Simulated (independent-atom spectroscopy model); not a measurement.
Angle-resolved photoemission from 0.68 nm Ga₂O₃ on GaN

Model calculation of the angle-resolved photoelectron peak ratio of a uniform film on a substrate, with effective attenuation lengths from TPP-2M inelastic mean free paths (nominal band gaps) corrected for elastic scattering by the single-scattering albedo, Dirac-Hartree-Slater cross sections, magic-angle geometry in the dipole approximation. Angles are from the surface normal. Film Ga₂O₃ (5.27 g/cm³) on GaN (6.15 g/cm³), photon energy 1486.7 eV, peaks O 1s (film) and N 1s (substrate).

Attenuation lengths: 1.59 nm for the film peak in the film, 1.78 nm for the substrate peak in the film and 1.67 nm in the substrate.

The ratio is R = R∞·[1 − exp(−d/(L_f cos θ))]/exp(−d/(L_s cos θ)), with L_f and L_s the first two lengths and R∞ = 1.775 the ratio of the bulk signals, which holds the third.

```
emission angle (°)  film/substrate ratio
                 0                 0.904
                10                 0.921
                20                 0.974
                30                  1.07
                40                  1.25
                45                  1.38
                50                  1.56
                55                  1.82
```
